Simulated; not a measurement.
How the vibrations of ZrZn change with volume

Method: DFT LDA, scalar-relativistic, plane waves, PAW. Cutoff 420 eV, 12×12×12 k-points (Γ-centred), Fermi-Dirac smearing of 0.15 eV. No spin polarisation. Phonons by linear response, acoustic sum rule imposed.

Equilibrium structure at this level:
```xyz
2
Lattice="3.2608 0.0000 0.0000 0.0000 3.2608 0.0000 0.0000 0.0000 3.2608" Properties=species:S:1:pos:R:3 pbc="T T T"
Zr    1.6304    1.6304    1.6304
Zn    0.0000    0.0000    0.0000
```

In a metal, frequencies depend on the k mesh and the smearing, soft modes most.

Cells at 0.98 and 1.02 times the equilibrium volume were relaxed in shape and atoms as far as symmetry leaves them free; γ = −d ln ν / d ln V, modes matched by rank.

(1) Give the optical frequencies at Γ (cm⁻¹) at the three volumes and the mode Grüneisen parameters.

(2) What pressures hold the two strained cells, and what bulk modulus follows?

Answers

(1)
| 0.98 V | V | 1.02 V | γ | degeneracy |
| --- | --- | --- | --- | --- |
| 190 | 183 | 176 | 1.96 | 3 |

(2) 2.65 GPa at 0.98 V and -2.39 GPa at 1.02 V, so B = −dP/d ln V ≈ 126 GPa.

Wall time of the runs, where recorded: LDA single point (2 runs, 2 atoms), 2.1 to 2.2 s each; LDA cell relaxation (2 atoms), 12 s; LDA phonon run (3 runs), 24 to 30 s each. They ran on one thread of Arm Neoverse V1 or Arm Neoverse V2. Each time covers all that its run computed. The hosts were shared with other jobs. The program was a development build.
